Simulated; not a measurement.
A starting guess for SiGe:

```
CELL_PARAMETERS angstrom
      3.92055     0.00000     0.00000
      0.00000     3.92055     0.00000
      0.00000     0.00000     5.54450
ATOMIC_POSITIONS crystal
  Si 0.75000 0.00000 0.87756
  Si 0.25000 0.00000 0.12244
  Ge 0.25000 0.50000 0.37244
  Ge 0.75000 0.50000 0.62756
```

**Question.** What pressure and largest force component does the unnamed program at the PBE level (PAW) find here?

**Answer.** 2.5 GPa and 0.34 eV/Å.

**Question.** Cell and atoms are relaxed under the start's symmetry. What changes?

**Answer.** The volume grows by 3.1 % and the energy changes by -8 meV/atom; space group Pmma. Structure at the end of this first relaxation, on a coarse k-mesh:
```
CELL_PARAMETERS angstrom
      3.96227     0.00000     0.00000
      0.00000     3.96904     0.00000
      0.00000     0.00000     5.58750
ATOMIC_POSITIONS crystal
  Si 0.75000 0.00000 0.88095
  Si 0.25000 0.00000 0.11905
  Ge 0.25000 0.50000 0.36855
  Ge 0.75000 0.50000 0.63145
```

The start of the workflow was typed in or built on a structure type; neither database checked (COD, Materials Project) lists it. Whether it is the stable phase at ambient conditions was not checked. The PBE relaxation kept the symmetry of its start; its stability against distortions is not shown here.

Potentials: the later of the program's two PAW sets.
